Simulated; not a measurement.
## ThPb

Method: r²SCAN, scalar-relativistic; no spin polarisation; PAW, 500 eV, Γ-centred 10×10×10 mesh, 0.05 eV Gaussian smearing. The datasets are the program's generated set soft_2.

```
Th Pb
1.0
    -2.33962    2.33962    5.62670
     2.33962   -2.33962    5.62670
     2.33962    2.33962   -5.62670
Th Pb
2 2
Direct
  0.00000 0.00000 0.00000
  0.75000 0.25000 0.50000
  0.50000 0.50000 0.00000
  0.25000 0.75000 0.50000
```

The chain of runs began from a cell as deposited in COD, expanded in volume.

The run above is the reference. The same cell was run again with other input settings; several of them aren't fit for production, so the rows show the settings' effect and aren't properties of the material.

```tsv
keys changed	outcome	ΔE (meV/atom)	P (GPa)	gap on the mesh (eV)	cell moment (μB)	largest force component (eV/Å)	SCF iterations	rough core-seconds	new warnings
none (reference)	converged	0.0	0.0	metal	–	0.000	–	–	–
scf.algorithm: "direct_min"; hamiltonian.xc: "r2scan" → "pbesol"	converged	–	-2.7	metal	–	0.000	6	100	–
hamiltonian.hubbard: {"sites": [{"species": "Th", "l": "f", "u_eff": 4.0}], "double_counting": "fll"}	converged	–	2.5	metal	–	0.000	8	50	filled band counts differ across k points
scf.occupations.width: 0.05 → 0.3; scf.n_extra_bands: 16	converged	0.6	0.1	metal	–	0.000	7	40	–
scf.occupations.method: "gaussian" → "cold"; scf.occupations.width: 0.05 → 0.15	converged	-0.1	0.1	metal	–	0.000	7	60	–
basis.ecutrho_ratio: 4 → 9; accuracy: "low"; kpoints.mp_grid.shift: [0.5, 0.5, 0.5]	converged	0.1	0.0	metal	–	0.000	7	60	–
scf.convergence.dr2_threshold: 1e-11	converged	0.0	0.0	metal	–	0.000	11	50	–
```

ΔE is the energy with the smearing extrapolated to zero. It is left out where the change alters the Hamiltonian or the spin treatment. The varied runs start from atomic densities (corrected by the program's trained start where that serves), with the default search for lower states unless a row changes it.

Problem. What happens with these changes: scf.algorithm: "density_mixing"; kpoints.mp_grid.grid: [10, 10, 10] → [8, 8, 8]?

Solution. outcome converged, ΔE (meV/atom) 1.1, P (GPa) 0.0, gap on the mesh (eV) metal, largest force component (eV/Å) 0.000, SCF iterations 7, rough core-seconds 25.

2 further runs (cut off, refused for memory, with changed atoms or starts, or in doubt) are left out.

Of the reference: For elements this heavy, spin–orbit coupling would shift levels and gaps; it isn't included here. The relaxed cell is 6 % larger in volume than the cell of this structure in the Crystallography Open Database (29.15 Å³/atom, 1961).

Hardware for the timed runs behind this: 4 threads of Arm Neoverse V2. The hosts were shared with other jobs. The program was a development build.
